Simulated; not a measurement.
A starting guess for ScPd₃C:

```yaml
crystal:
  lattice:
    - [4.06480, 0.00000, 0.00000]
    - [0.00000, 4.06480, 0.00000]
    - [0.00000, 0.00000, 4.06480]
  atoms:
    - { symbol: Sc, position: [0.00000, 0.00000, 0.00000] }
    - { symbol: Pd, position: [0.00000, 0.50000, 0.50000] }
    - { symbol: Pd, position: [0.50000, 0.00000, 0.50000] }
    - { symbol: Pd, position: [0.50000, 0.50000, 0.00000] }
    - { symbol: C, position: [0.50000, 0.50000, 0.50000] }
```

Question: What pressure does PBE in a plane-wave PAW code find here?

Answer: 21.0 GPa.

Question: Cell and atoms are relaxed under the start's symmetry. What changes?

Answer: The volume grows by 10.4 % and the energy changes by -84 meV/atom; space group Pm-3m. Structure at the end of this first relaxation, on a coarse k-mesh:
```yaml
crystal:
  lattice:
    - [4.20156, 0.00000, 0.00000]
    - [0.00000, 4.20156, 0.00000]
    - [0.00000, 0.00000, 4.20156]
  atoms:
    - { symbol: Sc, position: [0.00000, 0.00000, 0.00000] }
    - { symbol: Pd, position: [0.00000, 0.50000, 0.50000] }
    - { symbol: Pd, position: [0.50000, 0.00000, 0.50000] }
    - { symbol: Pd, position: [0.50000, 0.50000, 0.00000] }
    - { symbol: C, position: [0.50000, 0.50000, 0.50000] }
```

The start of the workflow was typed in or built on a structure type; neither database checked (COD, Materials Project) lists it. Its standing as an ambient phase is unchecked. Symmetry was held in the PBE relaxation; whether a distortion lowers the energy is not shown. No spin polarisation was allowed.

Potentials: the earlier of the program's two PAW sets.
